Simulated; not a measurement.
## ¹³⁵Ba NMR of the central transition in Ba₄TiN₄

Cell: a computed structure from the Materials Project (it need not be an observed phase).

Space group P-1 (No. 2); a = 6.8161, b = 6.9107, c = 9.6890 Å, α = 72.38°, β = 80.35°, γ = 66.14°.

```
site  Wyckoff  site symmetry       x       y       z
 Ba1       2i              1  0.7788  0.5756  0.1528
 Ba3       2i              1  0.7382  0.2256  0.9642
 Ba5       2i              1  0.7156  0.5032  0.5629
 Ba7       2i              1  0.2168  0.9683  0.6196
  Ti       2i              1  0.7348  0.8399  0.7552
 N11       2i              1  0.9562  0.6914  0.6224
 N13       2i              1  0.9086  0.8136  0.9108
 N15       2i              1  0.5484  0.6706  0.8170
 N17       2i              1  0.4307  0.8600  0.3596
```

One atom of each set is listed.

Level of theory: DFT, PBE, plane waves and PAW, scalar-relativistic, 420 eV cutoff, Γ-centred 5×5×3 k-points, Fermi–Dirac smearing 0.02 eV.

¹³⁵Ba has I = 3/2 and Q = 153.0 mb (Pyykkö 2018); at 35.2 T its Larmor frequency is ν₀ = 149.9 MHz (from the bare nuclear moment; shielding lowers the observed one by a per cent or two). Only the quadrupole interaction is simulated: positions count from each site's isotropic chemical shift, and shift anisotropy, dipolar and J coupling are left out.

Question: Simulate the second-order pattern (static powder, Gaussian broadening 200 kHz) of site Ba7 (6 N at 2.79–3.39 Å; also 3 Ba at 3.71–3.73 Å).

Answer: The calculation gives C_Q = 68.4 MHz and η = 0.52, so ν_Q = 34.2 MHz and the centre of gravity lies at -5667 ppm (-849 kHz).

(offset (kHz), height): (-4336.1, 0), (-4163.4, 0), (-3990.6, 12), (-3817.9, 35), (-3645.2, 39), (-3472.4, 41), (-3299.7, 42), (-3126.9, 43), (-2954.2, 45), (-2781.5, 47), (-2608.7, 49), (-2436.0, 51), (-2263.3, 54), (-2090.5, 57), (-1917.8, 61), (-1745.0, 66), (-1572.3, 73), (-1399.6, 88), (-1226.8, 100), (-1054.1, 85), (-881.4, 75), (-708.6, 71), (-535.9, 68), (-363.1, 67), (-190.4, 67), (-17.7, 67), (155.1, 63), (327.8, 57), (500.6, 62), (673.3, 73), (846.0, 99), (1018.8, 90), (1191.5, 52), (1364.2, 44), (1537.0, 40), (1709.7, 37), (1882.5, 32), (2055.2, 11), (2227.9, 0), (2400.7, 0)

With ν_Q/ν₀ up to 0.24, terms beyond second order are no longer negligible.

Without spin–orbit coupling (the program notes it for Ba) the gradients can shift by some per cent, and by up to a factor of two, as the program warns.

The run behind this (18 atoms in its input) took 4.5 min (wall time) on 2 threads of Intel Xeon at 2.5 GHz (Skylake/Cascade Lake). Command: `dft run input.yaml --threads 2 --pin off --max-ram 5120MiB --backend cpu --events-out ev --progress --plain --runs-dir out`. The host was shared, and the program was a development build.
